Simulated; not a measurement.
A plane-wave DFT run (scalar-relativistic PAW potentials unless the input names others): input and command.

```yaml
crystal:
  lattice:
    - [0.0, 3.2868168925, 3.2868168925]
    - [3.2868168925, 0.0, 3.2868168925]
    - [3.2868168925, 3.2868168925, 0.0]
  atoms:
    - { symbol: MNx, position: [0.0, 0.0, 0.0], spin: 3.91 }
    - { symbol: Ge, position: [0.5, 0.5, 0.5] }
    - { symbol: Ge, position: [0.25, 0.25, 0.25] }
    - { symbol: Ge, position: [0.75, 0.75, 0.75] }
basis:
  ecutwfc: 420
kpoints:
  mp_grid: { grid: [12, 12, 12] }
hamiltonian:
  xc: pbe
scf:
  occupations: { method: gaussian, width: 0.1 }
  max_iter: 75
output:
  forces: true
  eigenvalues: true
  stress: true
magnetization:
  spin_polarized: true
```

```bash
dft run input.yaml --threads 1 --pin off --max-ram 2560MiB --backend cpu --events-out ev --progress --plain --runs-dir out
```

What is wrong with this input?

The program refuses it, because of an unknown element (crystal.atoms[0].symbol: "Mn" → "MNx"). With the sound run's settings it is accepted.

Abridged log:
```
Error: YAML parse error: error: line 7 column 17: `MNx` is not an element symbol (H … Og, case-exact)
 --> <input>:7:17
  |
5 |     - [3.2868168925, 3.2868168925, 0.0]
6 |   atoms:
7 |     - { symbol: MNx, position: [0.0, 0.0, 0.0], spin: 3.91 }
  |                 ^ `MNx` is not an element symbol (H … Og, case-exact)
8 |     - { symbol: Ge, position: [0.5, 0.5, 0.5] }
9 |     - { symbol: Ge, position: [0.25, 0.25, 0.25] }
  |
```